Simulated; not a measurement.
# Which arrangement of a defect in rocksalt PbS is lowest?

Calculated with an electronic-structure code (density functional theory, PAW, plane waves); no spin–orbit coupling unless a column names it. Supercell S32Pb32Mg, charge +2, a = 11.800 Å, b = 11.800 Å, c = 11.800 Å, α = 90.00°, β = 90.00°, γ = 90.00°, the single k point (¼, ¼, ¼) without its symmetry partners. All starts hold the same atoms, so total energies compare directly. Each was relaxed with PBEsol in a fixed cell; other functionals are single points on PBEsol atoms.

Starts (places in fractions of the cell):
- start 1: Mg started on a Pb site and Pb started in the widest void, 2.55 Å apart on the ideal sites at (0.500, 0.500, 0.500; 0.375, 0.375, 0.375)
- start 2: Mg started at a second open point at (0.375, 0.375, 0.500)
- start 3: Mg started on a S site and S started in the widest void, 2.55 Å apart on the ideal sites at (0.250, 0.500, 0.500; 0.125, 0.375, 0.375)
- start 4: an added Mg started as a split pair with a S atom at (0.250, 0.500, 0.500)
- start 5: Mg started in the widest void at (0.375, 0.375, 0.375)
- start 6: Mg started midway between two neighbours at (0.375, 0.500, 0.500)
- start 7: an added Mg started as a split pair with a Pb atom at (0.500, 0.500, 0.500)

Task: Which start is likely to end lowest, and by about how much?

Result: All starts ended in one structure, by their energies and neighbours.

```tsv
start	PBEsol energy above the lowest (eV)	r²SCAN energy above the lowest (eV)	moment (μB; PBEsol, r²SCAN)	nearest atoms at the end (Å)
start 1	0.00	0.00	0 (no spin)	S 2.46, S 2.46, S 2.46, S 2.48
start 2	0.00	0.00	0 (no spin)	S 2.46, S 2.46, S 2.46, S 2.48
start 3	0.00	0.00	0 (no spin)	S 2.46, S 2.46, S 2.46, S 2.48
start 4	0.00	0.00	0 (no spin)	S 2.46, S 2.46, S 2.46, S 2.47
start 5	0.00	0.00	0 (no spin)	S 2.46, S 2.46, S 2.46, S 2.48
start 6	0.00	0.00	0 (no spin)	S 2.45, S 2.45, S 2.46, S 2.47
start 7	0.00	0.00	0 (no spin)	S 2.46, S 2.46, S 2.46, S 2.48
```

In start 1, start 2, start 3, start 4, start 6, start 7 an atom moved over 1.2 Å, so the end is another structure than the start's name says.

Nearest atoms count from the first placed atom, else from the first vacant site. Each end is a point of small forces, not tested as a minimum, and a lower structure may exist that no start reached.

Timing: 14 timed runs behind this (inputs of 65 atoms) took 8 to 70 s of wall time each (median 16 s), on one NVIDIA H100 GPU, with 4 to 5 threads of AMD EPYC 7R13. Of these: r2SCAN single point (7 runs), 8 to 18 s each; PBEsol relaxation (5 runs), 16 to 67 s each. Launch command of the longest: `dft run in.yaml --threads 5 --pin off --max-ram 61750MiB --runs-dir r --events-out ev --progress --plain --backend cuda --devices 0, --max-vram 37GiB`. This isn't a like-for-like benchmark. The hosts were shared, and the program was a development build.
